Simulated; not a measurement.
HfAs₄Si₂:
```xyz
7
Lattice="3.7473 0.0000 0.0000 -1.8736 3.2452 0.0000 0.0000 0.0000 46.0000" Properties=species:S:1:pos:R:3 pbc="T T F"
As     0.0000     2.1635    18.1203
Si     1.8736     1.0817    19.1501
As     1.8736     1.0817    21.4542
Hf     0.0000     0.0000    23.0000
As     0.0000     2.1635    24.5458
Si     0.0000     2.1635    26.8499
As     1.8736     1.0817    27.8797
```
The layer is periodic in x and y and isolated along z.

Relaxed with r²SCAN+D4. Special points in fractions of this cell's reciprocal vectors: Γ (0.000, 0.000, 0.000); M (0.500, 0.000, 0.000); K (0.333, 0.333, 0.000).

Question: List the band energies nearest the Fermi level at these points for plane-wave PAW r²SCAN+D4.

Answer: In eV from the Fermi level; about four levels below and three above (degenerate sets whole), none deeper than 8.9 eV; points with the same levels are listed once.

```
k                          below           above
-  -----------------------------  --------------
Γ  -1.84 -1.84 -1.69 -1.69 -1.67  0.52 0.62 0.62
M        -2.16 -1.62 -0.73 -0.30  0.97 1.18 1.75
K  -3.88 -3.88 -2.21 -2.08 -2.08  1.62 1.62 1.90
```

Space group P-3m1 (MA2Z4 (octahedral core, outer Z over the far inner Z)-type). The layer was typed in or built on a layer type; whether it exists free-standing was not checked. The cell was relaxed with r²SCAN+D4 under the symmetry of its start; whether a distortion lowers the energy is not shown. The run is not spin-polarised. Spin–orbit coupling is left out wherever it is not named.

Potentials: the later of the program's two PAW sets.
